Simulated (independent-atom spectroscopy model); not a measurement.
# X-ray reflectivity of Sc / LiF / SiO₂

Calculated: specular X-ray reflectivity by Parratt recursion with Névot-Croce roughness and Henke factors; no beam divergence or background; θ is the grazing angle of incidence, not 2θ. Photon energy 8047.8 eV; layers from the top.

| layer | density (g/cm³) | thickness (nm) | roughness of its top (nm) |
| --- | --- | --- | --- |
| Sc | 2.63 | 1.68 | 0.31 |
| LiF | 2.35 | 11.4 | 0.54 |
| SiO₂ | 2.2 | substrate | 0.25 |

(θ (°), log₁₀ R): (0.100, -0.01), (0.150, -0.02), (0.200, -0.04), (0.250, -1.03), (0.300, -1.55), (0.350, -1.88), (0.400, -2.14), (0.450, -2.38), (0.500, -2.59), (0.550, -2.77), (0.600, -2.92), (0.650, -3.05), (0.700, -3.16), (0.750, -3.28), (0.800, -3.40), (0.850, -3.51), (0.900, -3.61), (0.950, -3.70), (1.000, -3.77), (1.050, -3.85), (1.100, -3.94), (1.150, -4.04), (1.200, -4.12), (1.250, -4.20), (1.300, -4.27), (1.350, -4.33), (1.400, -4.40), (1.450, -4.49), (1.500, -4.57), (1.550, -4.65), (1.600, -4.72), (1.650, -4.78), (1.700, -4.84), (1.750, -4.91), (1.800, -4.99), (1.850, -5.07), (1.900, -5.15), (1.950, -5.21), (2.000, -5.26), (2.050, -5.32)

The reflectivity stays below one half from 0.25° on. Away from its ends the grid shows no minima deeper than 0.02 in log₁₀ R, and log₁₀ R is -5.3 at 2.05°.
